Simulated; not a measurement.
## Is this GaSb5 stable against decomposition?

Level of theory: DFT PBE, scalar-relativistic, plane waves, PAW. All cells share a 420 eV cutoff and Γ-centred k meshes spaced at most about 0.3 Å⁻¹ (about 0.25 or finer for metals, 2π included). No spin polarisation.

The zero of energy is the elements' standard structures at the same level; no fitted shifts are applied.

All energies are static (0 K, no zero-point motion). Spin–orbit coupling, which can matter for Sb, is left out.

The competitors are the elements and 3 reference phases of this chemical system (from databases or known types: Ga3Sb, GaSb, GaSb3), relaxed at the same level; other known phases may be missing.

The candidate was reached from: PrNi5 type (P6/mmm).

```xyz
6
Lattice="6.1774 0.0000 0.0000 -3.0887 5.3498 0.0000 0.0000 0.0000 5.5925" Properties=species:S:1:pos:R:3 pbc="T T T"
Ga    0.0000    0.0000    0.0000
Sb    3.0887    0.0000    2.7963
Sb    1.5443    2.6749    2.7963
Sb   -1.5443    2.6749    2.7963
Sb    0.0000    3.5665    0.0000
Sb    3.0887    1.7833    0.0000
```

The lowest competing mixture at this composition:

```json
{"phase": "Sb", "space group": "-", "source": "element", "share of atoms": "0.6667", "ΔE_f (eV/atom)": "-0.0015"}
{"phase": "GaSb", "space group": "F-43m (No. 216)", "source": "COD", "share of atoms": "0.3333", "ΔE_f (eV/atom)": "-0.166"}
```

The lowest database cell of Sb (-0.0015) lies slightly below the reference, hence the non-zero entry.

**Question.** What are the hull's energy here, the candidate's formation energy and its margin?

**Answer.** The hull lies at -0.056 eV/atom, the weighted sum of the last column. The candidate has 0.349 eV/atom, which is 0.40 eV/atom above it (0.41 eV/atom from unrounded values). The candidate matches no cell in the subsets of the Crystallography Open Database and the Materials Project at hand. A phase this far over the hull is unlikely to be made. It has the CaCu5 type.
